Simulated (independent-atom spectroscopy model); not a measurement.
Angle-resolved photoemission from 9.6 nm Ta on Al₂O₃

Simulated: angle-resolved photoelectron peak ratio of a uniform film on a substrate, with effective attenuation lengths from TPP-2M inelastic mean free paths (nominal band gaps) corrected for elastic scattering by the single-scattering albedo, Dirac-Hartree-Slater cross sections, magic-angle geometry in the dipole approximation. Angles are from the surface normal. Film Ta (16.28 g/cm³) on Al₂O₃ (3.95 g/cm³), photon energy 9251.7 eV, peaks Ta 3p3/2 (film) and Al 1s (substrate).

Attenuation lengths: 6.76 nm for the film peak in the film, 7.32 nm for the substrate peak in the film and 12.7 nm in the substrate.

The ratio is R = R∞·[1 − exp(−d/(L_f cos θ))]/exp(−d/(L_s cos θ)), with L_f and L_s the first two lengths and R∞ = 3.846 the ratio of the bulk signals, which holds the third.

```
emission angle (°)  film/substrate ratio
                 0                  10.8
                10                  11.1
                20                  12.1
                30                  14.1
                40                  18.0
                45                  21.3
                50                  26.3
                55                  34.7
```
